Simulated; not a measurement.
Values for one crystal, relaxed and computed with LDA (plane waves, PAW); other levels are named.

```yaml
volume_per_atom: 14.07 Å³
electronic_character: metallic (no gap)
Bulk modulus (Birch–Murnaghan fit): 183 GPa
Young's modulus: 108 GPa
mechanical_stability: stable (all eigenvalues of C positive)
hill_bulk_and_shear_moduli: 186 and 38.3 GPa
Density of states at the Fermi level: 0.31 states/eV per atom (mean over ±0.08 eV)
```

Q: Which compound is it?
A. ScAu, CsCl type
B. CuAu, R-3m (Cu on 3b, Au on 3a)
C. Be5Au, F-43m (Be on 16e, Be on 4c, Au on 4a)
D. ZnCu, CsCl type

A: B, CuAu, R-3m (Cu on 3b, Au on 3a)

The workflow started from a Materials Project entry (that database holds measured and hypothetical structures alike); the Crystallography Open Database copy checked does not list it. It is not the phase usual at ambient conditions (space group No. 123). The cell was relaxed with LDA under the symmetry of its start; whether a distortion lowers the energy is not shown. The run is not spin-polarised. As this level gives no gap, shear constants depend on the k-mesh and smearing (Fermi–Dirac, 0.1 eV here). Spin–orbit coupling is left out wherever it is not named.

Potentials: the later of the program's two PAW sets.
